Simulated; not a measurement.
Na (bcc (W type)), relaxed and computed with several functionals (plane waves, PAW).

| functional | a (Å) | B₀ by P(V) fit (GPa) | K_Hill (GPa) | G_Hill (GPa) | Θ_D (K) |
|---|---|---|---|---|---|
| PBE | 4.197 | 7.8 | 7.8 | 2.7 | 163 |
| LDA | 4.053 | 9.1 | 9.1 | 3.1 | 171 |
| PBEsol | 4.171 | 7.9 | 7.9 | 2.8 | 165 |

All cells were relaxed under the symmetry of their starts (and spin orders); stability against distortions was not tested throughout.

Potentials: the earlier of the program's two PAW sets. The files were generated under PBE; for other functionals the program regenerates the frozen cores, and for LDA and PBEsol the local potential too.

The program is a plane-wave DFT code.
